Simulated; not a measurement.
LuSb3: settings compared

Input:

```yaml
crystal:
  lattice:
    - [4.35496392, -0.02528814, -0.01198161]
    - [-0.02528814, 4.41336513, 0.02696308]
    - [-0.01198161, 0.02696308, 4.3764009]
  atoms:
    - { symbol: Sb, position: [0.056719, 0.533289, 0.452129] }
    - { symbol: Sb, position: [0.409027, 0.005575, 0.497742] }
    - { symbol: Sb, position: [0.457554, 0.438002, 0.998007] }
    - { symbol: Lu, position: [0.013932, 0.979066, 0.982492] }
kpoints:
  mp_grid: { grid: [4, 4, 4], shift: [0.0, 0.0, 0.0] }
magnetization:
  spin_polarized: false
scf:
  occupations: { method: fermi_dirac }
hamiltonian:
  pseudopotentials: { kind: paw }
  xc: r2scan
basis:
  ecutwfc: 500
output:
  forces: true
  stress: true
  eigenvalues: true
```

Run with:

```bash
dft run input.yaml --threads 1 --pin off --max-ram 2560MiB --backend cpu --events-out ev --progress --plain --runs-dir out
```

Origin of the cell: a known structure type with other elements, at an estimated volume, so it need not be a known compound.

The smearing width isn't typed, so it takes its default of 0.1 eV.

Output of this run (shortened):

```
SCF iter   1: F=—  HF=-34238.350912 eV  Δρ=8.44e-3  dr2=4.52e-2  dr2_τ=4.34e-2
SCF iter   2: F=—  HF=-34238.465840 eV  Δρ=5.73e-3  dr2=2.19e-2  dr2_τ=3.73e-3  defer=2
SCF iter   3: F=—  HF=-34238.451849 eV  Δρ=3.71e-3  dr2=9.98e-3  dr2_τ=2.33e-4  defer=2
SCF iter   4: F=—  HF=-34238.454418 eV  Δρ=7.07e-4  dr2=3.21e-4  dr2_τ=8.05e-5  defer=2
SCF iter   5: F=—  HF=-34238.454617 eV  Δρ=2.59e-4  dr2=6.55e-5  dr2_τ=4.34e-6  defer=2
SCF iter   6: F=—  HF=-34238.454652 eV  Δρ=8.46e-5  dr2=7.32e-6  dr2_τ=2.08e-7  defer=2
SCF iter   7: F=—  HF=-34238.454654 eV  Δρ=3.62e-5  dr2=1.33e-6  dr2_τ=7.78e-8  defer=2
SCF iter   8: F=—  HF=-34238.454655 eV  Δρ=1.37e-5  dr2=1.92e-7  dr2_τ=1.36e-8  defer=2
SCF iter   9: F=-34238.454655 eV  HF=-34238.454655 eV  Δρ=7.22e-6  dr2=4.72e-8  dr2_τ=2.59e-9
SCF 1 converged in 9 iterations: F = -34238.454655 eV  dr2 = 4.72e-8
SCF converged after 9 iterations
Free energy (F): -34238.454655 eV
Harris-Foulkes:  -34238.454655 eV  (|F-HF|=2.04e-10)
Internal energy: -34238.370389 eV  (E = F + TS)
E sigma→0 (E₀):  -34238.412522 eV
Entropy (-TS):   -0.084266 eV (-21.066 meV/atom)
Fermi energy:    17.435299 eV
--- Per-component energies (eV) ---
  E_band       = -178.993050
  E_kinetic    = 1067.715864
  E_local      = -10540.738066  (includes V_loc(G=0)·N_el)
  E_nonlocal   = 1664.069004
  E_hartree    = 4687.124649
  E_xc         = -608.422068
  E_vxc        = -617.737127  (∫ρ·V_xc dr)
  E_paw        = -21193.053708  (= ΣΔE_a)
  E_vpaw       = -1164.130455  (= ΣTr[D̂ρ^β])
  E_aug_tail   = 0.000011  (compensation charges beyond the density's cutoff)
  E_vtau       = 37.575243  (kinetic-family band-sum trace: ∫τ·v_τ [+ j·A + Jᵃ·Aᵃ] dr)
  E_ewald      = -9317.261709
  E_core_change = 2.195634  (= ΣΔE_core)
  E_smearing   = -0.084266  (= −TS)
  Σ components = -34238.454655   (vs F -34238.454655, Δ=0.00e0)
--- Forces (eV/Å), atoms counted from 1 ---
  atom   1  Sb    -4.632754    -1.772767     1.478687
  atom   2  Sb     4.835703     0.483370    -0.044073
  atom   3  Sb     2.960657     1.657592    -1.073301
  atom   4  Lu    -3.163659    -0.368217    -0.361332
  max |Σ_I F_I| component: 5.35e-5 eV/Å
--- Stress (GPa, compression-positive) ---
       32.107262       6.178777      -1.795331
        6.178778      40.167440       0.699536
       -1.795331       0.699536      40.392872
  P = ⅓ Tr σ = 37.5559 GPa (375.559 kbar)
```

The same input was run again with these changes:

1. `kpoints.mp_grid.shift` [0.0, 0.0, 0.0] → [0.5, 0.5, 0.5]; `scf.occupations.method` fermi_dirac → methfessel_paxton; `scf.occupations.width` default → 0.01
2. `scf.initial_density.chi_scale` default → 0.1; `hamiltonian.xc` r2scan → pbesol
3. `scf.mixing.preconditioner` default → none
4. `hamiltonian.xc` r2scan → scan0x; `scf.max_iter` default → 75

```csv
run,end,SCF iterations,P (GPa),max force component (eV/Å),moment (μB),ΔE(σ→0) (meV/atom)
base,converged,9,37.56,4.836,–,0
1,converged,8,36.89,4.759,–,-12.23
2,converged,11,33.17,4.721,–,–
3,converged,8,37.56,4.836,–,0.00
4,input refused,0,–,–,–,–
```

Energies are compared only where functional, datasets, charge and starting cell are the same.

Caveats of the base run: no spin-orbit coupling, though heavy elements are present; the given cell is far from equilibrium, with atoms too close or a volume far off; the k mesh is coarse if the cell is a metal.

The base run ran for 29 s on 1 thread of Intel(R) Xeon(R) Platinum 8375C CPU @ 2.90GHz (Ice Lake), with other jobs on the host, peak memory 0.58 GiB, from the program's own first density.
